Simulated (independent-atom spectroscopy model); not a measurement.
# LiMn₂CuRu₂O₈: ion backscattering

Material: LiMn₂CuRu₂O₈, density 5.491 g/cm³ (from a DFT-relaxed cell). Calculated for a thin film: kinematic factor at the mean atomic weight, Rutherford cross section in the laboratory frame with L'Ecuyer screening, area = atoms × cross section. Energy loss, isotope splitting and nuclear resonances are left out, resolution is ideal, and atoms about as light as the ion give no peak.

Conditions: 1 MeV ⁴He ions, scattering angle 150°.

| energy (keV) | assignment | relative intensity | kinematic factor | cross section (b/sr) |
| --- | --- | --- | --- | --- |
| 84 | Li | 0.12 | 0.0844 | 0.0261 |
| 385 | O | 12.0 | 0.3848 | 0.340 |
| 762 | Mn | 32.3 | 0.7615 | 3.66 |
| 790 | Cu | 21.8 | 0.7903 | 4.93 |
| 863 | Ru | 100.0 | 0.8625 | 11.3 |

Q: How do the shares of the listed intensity compare with the atomic fractions?

A: Ru: 60.2 % of the intensity, 14.3 % of the atoms; Mn: 19.5 % of the intensity, 14.3 % of the atoms; Cu: 13.1 % of the intensity, 7.1 % of the atoms; O: 7.2 % of the intensity, 57.1 % of the atoms; Li: 0.1 % of the intensity, 7.1 % of the atoms. The Rutherford cross section grows roughly as Z².
